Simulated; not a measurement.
Relaxed SrPt$_{3}$P (space group P4/nmm):

```
CELL_PARAMETERS angstrom
      5.77689     0.00000     0.00000
      0.00000     5.77689     0.00000
      0.00000     0.00000     5.39530
ATOMIC_POSITIONS crystal
  Pt 0.50000 0.00000 0.14188
  Pt 0.00000 0.50000 0.85812
  Pt 0.75000 0.75000 0.50000
  Pt 0.75000 0.25000 0.50000
  Pt 0.25000 0.25000 0.50000
  Pt 0.25000 0.75000 0.50000
  Sr 0.50000 0.50000 0.00000
  Sr 0.00000 0.00000 0.00000
  P  0.50000 0.00000 0.72824
  P  0.00000 0.50000 0.27176
```

The atoms are displaced by Q × the pattern below (from a DFPT mode at Γ, largest move 1; Q in Å), at fixed cell.

```
atom       x       y       z
----  ------  ------  ------
Pt1    0.000   0.000   0.117
Pt2    0.000   0.000   0.117
Pt3    0.706  -0.706  -0.051
Pt4    0.706   0.706  -0.051
Pt5   -0.706   0.706  -0.051
Pt6   -0.706  -0.706  -0.051
Sr7    0.000   0.000   0.163
Sr8    0.000   0.000   0.163
P9     0.000   0.000  -0.561
P10    0.000   0.000  -0.561
```

Calculation: PBEsol (plane waves to 420 eV, PAW, scalar-relativistic). k mesh 8×8×9 (Γ-centred), Fermi-Dirac smearing 0.05 eV. Energies are smeared free energies. With partly filled bands, energies and forces of such displacements shift with the k mesh and the smearing. Spin-orbit coupling is left out, though Pt is heavy. SrPt3P is run without spin polarisation. SrPt3P is a known superconductor with this antiperovskite-type structure. SrPt3P was relaxed with its symmetry unable to fall. ΔE is measured from the undisplaced structure. The last digit holds for this mesh only.

```tsv
Q (Å)	ΔE (meV/cell)
-0.180	withheld
-0.150	869.1
-0.120	547.4
-0.090	304.1
-0.060	133.9
-0.030	33.3
0.000	0.0
0.030	33.3
0.060	133.9
0.090	304.1
0.120	547.4
0.150	869.1
0.180	withheld
```

**Question.** Fit an even polynomial form (powers 2, 4) to the given rows and predict ΔE at Q = -0.180.

**Answer.** Least squares on the 11 given rows: ΔE = (36930)·Q² + (75480)·Q⁴, in meV/cell with Q in Å; root-mean-square residual 0.03 meV/cell. At -0.180 the fit gives 1275.8 meV/cell; the calculation gives 1276.3 meV/cell, so the extrapolation is off by -0.5 (-0.0 %). The quadratic term alone would give 1196.5 meV/cell.

(For displaced atoms, the force is minus the slope of the energy, and its curvature is a force constant, which sets phonon frequencies.)
